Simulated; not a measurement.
Relaxed-ion elastic tensor of Yb (fcc (Cu type), Fm-3m) in GPa (Voigt order), the unnamed program at the PBE+D3(BJ) level (PAW); density 8.72 g/cm³, 32.96 Å³ per atom.

```
23.9  18.5  18.5   0.0   0.0   0.0
18.5  23.9  18.5   0.0   0.0   0.0
18.5  18.5  23.9   0.0   0.0   0.0
 0.0   0.0   0.0  25.0   0.0   0.0
 0.0   0.0   0.0   0.0  25.0   0.0
 0.0   0.0   0.0   0.0   0.0  25.0
```

Is the crystal mechanically stable?

Yes: the smallest eigenvalue of C is 5.4 GPa.

Work out the Voigt, Reuss and Hill averages.

K_V = 20.3, K_R = 20.3, K_H = 20.3; G_V = 16.1, G_R = 5.8, G_H = 10.9 GPa.

Give Young's modulus, Poisson's ratio, Pugh's ratio and the universal anisotropy index.

E = 9KG/(3K + G) = 27.8 GPa; ν = 0.27; K/G = 1.86 (ductile by the Pugh limit of 1.75); A_U = 5G_V/G_R + K_V/K_R − 6 = 8.78.

Estimate the sound speeds and the Debye temperature.

v_l = √((K + 4G/3)/ρ) = 2000 m/s, v_t = √(G/ρ) = 1120 m/s, mean 1250 m/s; Θ = (h/k)(3n/4πV)^(1/3) v_m = 116 K.

Give the Zener ratio and Young's modulus along [100], [110] and [111].

A = 2C44/(C11 − C12) = 9.21; 1/E = S11 − 2(S11 − S12 − S44/2)Γ with Γ = 0, 1/4, 1/3 gives 7.8, 21.6, 53.1 GPa.

Solve the Christoffel equation for the three sound speeds along [100], [110], [111].

Eigenvalues of C_ijkl n_j n_l equal ρv². In km/s, slowest first: [100] 1.66, 1.69, 1.69; [110] 0.56, 1.69, 2.30; [111] 1.08, 1.08, 2.48.

The cell was relaxed with PBE+D3(BJ) under the symmetry of its start. The workflow began spin-polarised and lost its moments. The volume lies over 15 % below that of the usual cell of this phase: another minimum, or an error of the functional. The 4f shell is in the valence. No Hubbard U is applied. The pairwise dispersion correction was not fitted to metals. As this level gives no gap, shear constants depend on the k-mesh and smearing (Fermi–Dirac, 0.1 eV here). Spin–orbit coupling is left out wherever it is not named.

Potentials: the later of the program's two PAW sets.
